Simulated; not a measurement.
ZnS (wurtzite, P6_3mc) under volume change, r²SCAN in a plane-wave PAW code, shape and atoms relaxed at each volume.

| V (Å³/atom) | E − E(relaxed) (meV/atom) | P (GPa) | gap on the k-mesh (eV) |
|---|---|---|---|
| 17.823 | 45.8 | 9.05 | 3.22 |
| 18.411 | 19.2 | 5.54 | 3.07 |
| 18.998 | 4.6 | 2.55 | 2.92 |
| 19.586 | 0.0 | 0.00 | 2.78 |
| 20.174 | 4.1 | -2.17 | 2.64 |
| 20.761 | 15.5 | -4.01 | 2.51 |
| 21.349 | 33.2 | -5.59 | 2.38 |

What does a third-order Birch–Murnaghan fit give for V₀, B₀ and B′?

V₀ = 19.59 Å³/atom, B₀ = 78.2 GPa, B′ = 4.3.

How does the gap respond to pressure near equilibrium?

dE_g/d ln V ≈ -4.6 eV, so dE_g/dP = −(dE_g/d ln V)/B₀ ≈ 59 meV/GPa (for the gap sampled on this mesh).

Symmetry was held in the r²SCAN relaxation; phonons on a q-mesh show no instability.

Potentials: the later of the program's two PAW sets.
